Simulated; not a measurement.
Values for one crystal, relaxed and computed with r²SCAN in a plane-wave PAW code; other levels are named.

* **Volume per atom**: 11.38 Å³
* **Electronic character**: metallic (no gap)
* **Gap with spin–orbit coupling**: none (metallic)
* **Formation energy from the elements (no fitted shifts)**: -0.90 eV/atom
* **Pressure derivative B′**: 4.3
* **Density of states at the Fermi level**: 0.30 states/eV per atom (mean over ±0.08 eV)
* **Bulk modulus (Birch–Murnaghan fit)**: 297 GPa

Pick the material that matches.
(A) NbNOF, Pmmm (Nb on 1a, N on 1e, O on 1b, F on 1c)
(B) Ta2BN, R-3m (Ta on 6c, N on 3b, B on 3a)
(C) GaSiSnN, R3m (Ga on 3a, N on 3a, Sn on 3a, Si on 3a)
(D) AlBPd3, cubic perovskite

B, Ta2BN, R-3m (Ta on 6c, N on 3b, B on 3a)

The start of the workflow was typed in or built on a structure type; neither database checked (COD, Materials Project) lists it. Its standing as an ambient phase is unchecked. The cell was relaxed with r²SCAN under the symmetry of its start; whether a distortion lowers the energy is not shown. No spin polarisation was allowed. The references are the lowest solids computed at this level, not always the standard phases (solids in place of the gases). Scalar-relativistic: spin–orbit coupling is off unless named, which matters more the heavier the elements.

Potentials: the earlier of the program's two PAW sets. The files were generated under PBE; for other functionals the program regenerates the frozen cores, and for LDA and PBEsol the local potential too.
